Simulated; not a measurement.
# ErC3: balancing the decomposition

Computed with DFT PBE, scalar-relativistic, plane waves, PAW, and for the lanthanide a 4f-in-core norm-conserving potential. All cells share a 770 eV cutoff and Γ-centred k meshes spaced about 0.3 Å⁻¹ or finer (0.25 for metals, 2π included). No spin polarisation.

The zero of energy is the elements' standard structures at the same level; no fitted shifts are applied.

Temperature and zero-point effects are left out. In ErC3 R-3m an odd number of valence electrons (the lanthanide is held trivalent, its 4f shell in the core) allows no gap without spin; another valence of the lanthanide, a larger cell or a magnetic state could open one. The reference form of C is held partly by dispersion forces, which this level lacks.

A trial structure of ErC3 (reached from: random cell; relaxed: space group R-3m (No. 166), a = 3.637 Å, c = 15.652 Å) has a formation energy of 0.250 eV/atom. It holds C–C units of three or more atoms (shortest 1.31 Å). At its composition the lowest mixture among the elements and 3 reference phases computed alike (others may be missing) consists of these:

```tsv
phase	source	ΔE_f (eV/atom)
C (solid)	element	0.000
Er4C7 (P2_1/c)	Materials Project	-0.307
```

**Question.** Write the balanced decomposition and find its energy per atom, per formula unit and per mole of formula units.

**Answer.** Balancing Er and C gives 4 ErC3 → 5 C + Er4C7. The left side holds 16 atoms, and the products take 5/16 (C) and 11/16 (Er4C7) of them. The mixture therefore lies at 5/16 × (0.000) + 11/16 × (-0.307) = -0.211 eV/atom. The reaction energy is -0.211 − (0.250) = -0.461 eV/atom. Times 4 atoms that is -1.844 eV per ErC3, and times 96.485 it is -178 kJ per mole of ErC3. Decomposition is downhill, so the trial structure is unstable against this mixture.

The lanthanide is trivalent by construction, without f bands, f moments or other valences. The reference runs of the other elements, and any phases without the lanthanide, used 420 eV, which shifts energies against them by under 10 meV/atom. The lanthanide's reference is the lowest of its hcp, dhcp and fcc cells.
